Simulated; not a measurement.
# ScIr at 6 GPa (stress–strain coefficients): relaxed-ion elastic tensor

Level of theory: DFT PBEsol, scalar-relativistic, plane waves, PAW. Plane waves to 420 eV; Γ-centred k mesh 14×14×14; Fermi-Dirac smearing of 0.15 eV. No spin polarisation.

The cell, relaxed at 6 GPa:
```yaml
crystal:
  lattice:
    - [3.15700, 0.00000, 0.00000]
    - [0.00000, 3.15700, 0.00000]
    - [0.00000, 0.00000, 3.15700]
  atoms:
    - { symbol: Sc, position: [0.50000, 0.50000, 0.50000] }
    - { symbol: Ir, position: [0.00000, 0.00000, 0.00000] }
```

In a metal, frequencies and elastic constants depend on the k mesh and the smearing, soft modes and shear constants most. Spin–orbit coupling is left out, which can shift energies with elements as heavy as these. Other phases may be more stable at this pressure.

Q: Give the relaxed-ion elastic constants (GPa, Voigt order xx yy zz yz xz xy, on the axes of the cell above).

A:
C11 = 247.4, C12 = 187.1, C13 = 187.1, C22 = 247.4, C23 = 187.1, C33 = 247.4, C44 = 99.9, C55 = 99.9, C66 = 99.9 GPa; the others vanish.

Q: Is the crystal stable against homogeneous strain?

A: Yes: the least eigenvalue of the tensor is 60.3 GPa.

Q: And the moduli of a polycrystal (Hill averages)?

A: B = 207 GPa, G = 62 GPa, E = 169 GPa, ν = 0.36.

Cost: 1 run of about 2.6 core-minutes, on Arm Neoverse N1 (shared hosts).